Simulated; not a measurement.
An input:

```yaml
crystal:
  lattice:
    - [-1.8596076468, 1.8596076468, 1.8596076468]
    - [1.8596076468, -1.8596076468, 1.8596076468]
    - [1.8596076468, 1.8596076468, -1.8596076468]
  atoms:
    - { symbol: Zr, position: [0.0, 0.0, 0.0], spin: 1.0 }
hamiltonian:
  xc: r2scan
  pseudopotentials:
    kind: paw
    paw:
      Zr: "pseudopotentials/Zr.paw"
basis:
  ecutwfc: 500
  fft_grid_basis: typed
kpoints:
  mp_grid: { grid: [20, 20, 20], shift: [0, 0, 0] }
magnetization:
  spin_polarized: true
scf:
  occupations: { method: fermi_dirac, width: 0.05 }
output:
  stress: true
```

and its output:

```
Engine: dft, aarch64-unknown-linux-gnu
Pseudopotentials: kind: paw
Pseudopotential: Zr, paw, valence charge 12, recommended cutoff 500 eV (meta_gga) 
Functional definition: r2SCAN
  parameter k0 = 0.174
  parameter k1 = 0.065
  parameter a1 = 4.9479
  exchange = r2scan_x(k0 = k0, k1 = k1, a1 = a1)
  correlation = r2scan_c
Crystal: 1 atoms, lattice volume = 25.723 Å³
Basis set: ecut = 500 eV, 627 PW (Γ), exchange–correlation on 96×96×96 points (64 copies of the dense FFT grid, shifted against one another)
Bands: 11, of which v1, the nominal top of the filled ones, is band 6 counted from 1 (5 counted from 0)
Symmetry: 48 space group operations
Space group: Im-3m (ITA 229), of the structure as read, at distance tolerance 3.0e-5 Å
Magnetic group: BNS 229.140 (UNI 1642), of the structure as read, at distance tolerance 3.0e-5 Å
k-points: 256 of 8000
Non-local potential: Zr, projectors of the file, l = 0: 3, l = 1: 2, l = 2: 2, l = 3: 2
PAW form: soft (Blöchl's): semilocal exchange-correlation on the pseudo side does not see the compensation charge
PAW frozen core: Zr, regenerated for the run's functional (the file was generated under x = pbe(κ = 0.804, μ = 0.2195149727645171), c = pbe(β = 0.06672455060314922))
PAW one-centre angular grid: Zr, 590 points (default); XC on 160 Gauss nodes
Initial density: superposition of atomic densities (chi_scale 0.1, normalization cell)
Starting moments: Σ|m| = 1 μB on 1 of 1 site
Initial wavefunctions: pseudopotential atomic-orbital guess
Functional: x = r2scan, c = r2scan; τ floored in thin density (d = 2e-4 eV/Å³)
iter 1 solved again at ethr=2.50e-3 eV; its pass at ethr=3.10e-3 eV (dr2=3.00e-1 eV) is discarded
SCF iter   1: F=—  HF=-4194.835754 eV  |F-HF|=—  |Δ(HF+E_count)|=         —  Δρ=2.21e-2 (↑2.21e-2 ↓9.52e-3)  dr2=3.19e-1  dr2_τ=2.83e-3  dr2_m=1.86e-2  M=0.900 μB ∫|m|=0.900 μB  β_m=1.00  ethr=2.50e-3  ⟨swp⟩=1.8  Hψ=41769  notcnv=0
Mixer restart at iter 1: flushing history
spin=Collinear: Kerker preconditioning applied to the charge; magnetization (m = ρ↑ − ρ↓) channel mixes plain (no charge-response kernel on spin).
SCF iter   2: F=—  HF=-4194.867052 eV  |F-HF|=—  |Δ(HF+E_count)|=   3.13e-2  Δρ=1.18e-2 (↑1.18e-2 ↓1.07e-2)  dr2=1.83e-1  dr2_τ=6.37e-4  dr2_m=1.28e-3  M=0.957 μB ∫|m|=0.957 μB  β_m=0.84  ethr=2.50e-3  ⟨swp⟩=2.2  Hψ=9172  notcnv=0  κ⁻¹=1.0e0(r=1)
SCF iter   3: F=—  HF=-4194.827212 eV  |F-HF|=—  |Δ(HF+E_count)|=         —  Δρ=7.04e-3 (↑3.84e-3 ↓7.04e-3)  dr2=3.83e-2  dr2_τ=2.64e-4  dr2_m=1.13e-3  M=1.011 μB ∫|m|=1.011 μB  β_m=1.00  ethr=1.53e-3  ⟨swp⟩=2.5  Hψ=10223  notcnv=0  defer=4
Mixer restart at iter 3: flushing history
SCF iter   4: F=—  HF=-4194.829498 eV  |F-HF|=—  |Δ(HF+E_count)|=   2.29e-3  Δρ=4.48e-3 (↑3.66e-3 ↓4.48e-3)  dr2=2.23e-2  dr2_τ=1.33e-4  dr2_m=5.68e-5  M=1.005 μB ∫|m|=1.005 μB  β_m=1.00  ethr=3.19e-4  ⟨swp⟩=2.0  Hψ=8024  notcnv=0  defer=9  κ⁻¹=1.0e0(r=1)
SCF iter   5: F=—  HF=-4194.830253 eV  |F-HF|=—  |Δ(HF+E_count)|=   7.55e-4  Δρ=1.55e-3 (↑1.55e-3 ↓1.19e-3)  dr2=1.37e-3  dr2_τ=3.06e-5  dr2_m=7.98e-5  M=0.973 μB ∫|m|=0.973 μB  β_m=1.00  ethr=1.86e-4  ⟨swp⟩=2.0  Hψ=9829  notcnv=0  defer=9  κ⁻¹=2.9e-2(r=2)
SCF iter   6: F=—  HF=-4194.831328 eV  |F-HF|=—  |Δ(HF+E_count)|=   1.08e-3  Δρ=6.88e-4 (↑6.88e-4 ↓5.79e-4)  dr2=2.18e-4  dr2_τ=6.09e-6  dr2_m=1.12e-5  M=0.953 μB ∫|m|=0.953 μB  β_m=1.00  ethr=1.14e-5  ⟨swp⟩=2.4  Hψ=8419  notcnv=0  defer=9  κ⁻¹=3.1e-3(r=3)
SCF iter   7: F=—  HF=-4194.831569 eV  |F-HF|=—  |Δ(HF+E_count)|=   2.41e-4  Δρ=2.94e-4 (↑2.30e-4 ↓2.94e-4)  dr2=3.22e-5  dr2_τ=1.03e-6  dr2_m=4.35e-6  M=0.935 μB ∫|m|=0.935 μB  β_m=1.00  ethr=1.81e-6  ⟨swp⟩=2.6  Hψ=8577  notcnv=0  defer=9  κ⁻¹=9.0e-4(r=4)
SCF iter   8: F=—  HF=-4194.831609 eV  |F-HF|=—  |Δ(HF+E_count)|=   4.00e-5  Δρ=1.49e-4 (↑1.49e-4 ↓1.29e-4)  dr2=2.84e-6  dr2_τ=4.05e-7  dr2_m=2.97e-6  M=0.922 μB ∫|m|=0.922 μB  β_m=1.00  ethr=2.68e-7  ⟨swp⟩=2.2  Hψ=8270  notcnv=0  defer=9  κ⁻¹=1.2e-4(r=5)
SCF iter   9: F=—  HF=-4194.831600 eV  |F-HF|=—  |Δ(HF+E_count)|=   9.14e-6  Δρ=8.47e-5 (↑8.47e-5 ↓8.12e-5)  dr2=1.03e-6  dr2_τ=1.20e-7  dr2_m=1.03e-6  M=0.914 μB ∫|m|=0.914 μB  β_m=1.00  ethr=2.36e-8  ⟨swp⟩=2.0  Hψ=8897  notcnv=0  defer=9  κ⁻¹=1.4e-5(r=6)
SCF iter  10: F=—  HF=-4194.831587 eV  |F-HF|=—  |Δ(HF+E_count)|=   1.31e-5  Δρ=3.78e-5 (↑3.51e-5 ↓3.78e-5)  dr2=2.64e-7  dr2_τ=1.80e-8  dr2_m=1.89e-7  M=0.908 μB ∫|m|=0.908 μB  β_m=1.00  ethr=8.56e-9  ⟨swp⟩=2.0  Hψ=8897  notcnv=0  defer=10  κ⁻¹=8.0e-6(r=7)
SCF iter  11: F=—  HF=-4194.831578 eV  |F-HF|=—  |Δ(HF+E_count)|=   8.28e-6  Δρ=1.53e-5 (↑1.37e-5 ↓1.53e-5)  dr2=4.06e-8  dr2_τ=5.07e-9  dr2_m=2.64e-8  M=0.904 μB ∫|m|=0.904 μB  β_m=1.00  ethr=2.20e-9  ⟨swp⟩=2.0  Hψ=8922  notcnv=0  defer=11  κ⁻¹=7.3e-7(r=8)
SCF iter  12: F=—  HF=-4194.831578 eV  |F-HF|=—  |Δ(HF+E_count)|=   1.45e-7  Δρ=1.57e-5 (↑1.30e-5 ↓1.57e-5)  dr2=2.70e-8  dr2_τ=3.97e-9  dr2_m=3.71e-8  M=0.905 μB ∫|m|=0.905 μB  β_m=1.00  ethr=3.38e-10  ⟨swp⟩=2.0  Hψ=8711  notcnv=0  defer=11  κ⁻¹=1.1e-7(r=8)
SCF iter  13: F=—  HF=-4194.831579 eV  |F-HF|=—  |Δ(HF+E_count)|=   3.57e-7  Δρ=1.58e-5 (↑1.37e-5 ↓1.58e-5)  dr2=2.11e-8  dr2_τ=4.14e-9  dr2_m=4.34e-8  M=0.906 μB ∫|m|=0.906 μB  β_m=1.00  ethr=2.25e-10  ⟨swp⟩=2.0  Hψ=8873  notcnv=0  defer=11  κ⁻¹=9.6e-8(r=8)
SCF iter  14: F=—  HF=-4194.831581 eV  |F-HF|=—  |Δ(HF+E_count)|=   1.81e-6  Δρ=7.88e-6 (↑7.62e-6 ↓7.88e-6)  dr2=7.03e-9  dr2_τ=1.20e-9  dr2_m=1.15e-8  M=0.913 μB ∫|m|=0.913 μB  β_m=1.00  ethr=1.76e-10  ⟨swp⟩=3.0  Hψ=12006  notcnv=0  defer=10  κ⁻¹=6.8e-7(r=8)
SCF iter  15: F=—  HF=-4194.831581 eV  |F-HF|=—  |Δ(HF+E_count)|=   2.22e-7  Δρ=2.31e-6 (↑1.77e-6 ↓2.31e-6)  dr2=5.50e-10  dr2_τ=1.08e-10  dr2_m=5.29e-10  M=0.918 μB ∫|m|=0.918 μB  β_m=1.00  ethr=5.86e-11  ⟨swp⟩=3.0  Hψ=12133  notcnv=0  defer=10  κ⁻¹=2.9e-6(r=8)
SCF iter  16: F=—  HF=-4194.831581 eV  |F-HF|=—  |Δ(HF+E_count)|=   7.82e-9  Δρ=3.61e-6 (↑3.61e-6 ↓3.05e-6)  dr2=5.09e-10  dr2_τ=2.78e-10  dr2_m=2.40e-9  M=0.917 μB ∫|m|=0.917 μB  β_m=1.00  ethr=4.58e-12  ⟨swp⟩=1.0  Hψ=19619  notcnv=0  κ⁻¹=3.6e-5(r=8)
SCF iter  17: F=—  HF=-4194.831581 eV  |F-HF|=—  |Δ(HF+E_count)|=   7.09e-9  Δρ=2.93e-6 (↑2.93e-6 ↓2.58e-6)  dr2=2.23e-10  dr2_τ=1.81e-10  dr2_m=1.72e-9  M=0.917 μB ∫|m|=0.917 μB  β_m=1.00  ethr=4.24e-12  ⟨swp⟩=3.0  Hψ=12560  notcnv=0  κ⁻¹=1.3e-5(r=8)
SCF iter  18: F=-4194.831581 eV  HF=-4194.831581 eV  |F-HF|=6.70e-10  |Δ(HF+E_count)|=   3.13e-8  Δρ=1.02e-6 (↑1.02e-6 ↓8.90e-7)  dr2=2.63e-11  dr2_τ=2.23e-11  dr2_m=2.08e-10  M=0.916 μB ∫|m|=0.916 μB  ethr=1.86e-12  ⟨swp⟩=4.0  Hψ=15817  notcnv=0
SCF 1 converged in 18 iterations: F = -4194.831581 eV  dr2 = 2.63e-11
this state was not tested for a lower state beside it, because the mixer in use, unlike msr1, does not test its closes by its own steps (another_mixer; see scf.mixing.algorithm and scf.lower_state_search)
SCF converged after 18 iterations
Magnetization: 0.9164 μB (6.4582 up, 5.5418 down)
Absolute magnetization: 0.9164 μB (∫|ρ↑−ρ↓|, with the PAW one-centre terms)
Spin contamination: 0.0042 ħ² per cell (⟨S²⟩ above its minimum at these occupations)
Per-site moments (μB) at R_I (Å): [(0.5992384036823548, 1.328635657140495)]
Free energy (F): -4194.831581 eV
Harris-Foulkes:  -4194.831581 eV  (|F-HF|=6.70e-10)
Internal energy: -4194.814954 eV  (E = F + TS)
E sigma→0 (E₀):  -4194.823268 eV
Entropy (-TS):   -0.016626 eV (-16.626 meV/atom)
Fermi energy:    12.236787 eV
--- Per-component energies (eV) ---
  E_band       = -126.046809
  E_kinetic    = 329.460768
  E_local      = -670.805502  (includes V_loc(G=0)·N_el)
  E_nonlocal   = 79.848541
  E_hartree    = 206.523259
  E_xc         = -154.275624
  E_vxc        = -209.069914  (∫ρ·V_xc dr)
  E_paw        = -2970.923057  (= ΣΔE_a)
  E_vpaw       = -80.922645  (= ΣTr[D̂ρ^β])
  E_aug_tail   = 0.000009  (compensation charges beyond the density's cutoff)
  E_vtau       = 12.395323  (kinetic-family band-sum trace: ∫τ·v_τ [+ j·A + Jᵃ·Aᵃ] dr)
  E_ewald      = -1014.478606
  E_core_change = -0.164742  (= ΣΔE_core)
  E_smearing   = -0.016626  (= −TS)
  E_closure    = 0.000000  (closes the sum)
  Σ components = -4194.831581   (vs F -4194.831581, Δ=0.00e0)
--- Stress (GPa, compression-positive) ---
       -6.820548       0.000000      -0.000000
        0.000000      -6.820548      -0.000000
       -0.000000      -0.000000      -6.820548
  P = ⅓ Tr σ = -6.8205 GPa (-68.205 kbar)
```

Cost: a run of the r2SCAN equation of state behind this took 5.7 s of wall time on 2 threads of Intel Xeon Platinum 8488C (Sapphire Rapids), with a peak memory of 0.44 GiB. Command: `dft run input.yaml --threads 2 --pin off --max-ram 6144MiB --backend cpu --events-out ev --progress --plain --runs-dir out`. The host was shared, so the time is rough. The program was a development build.
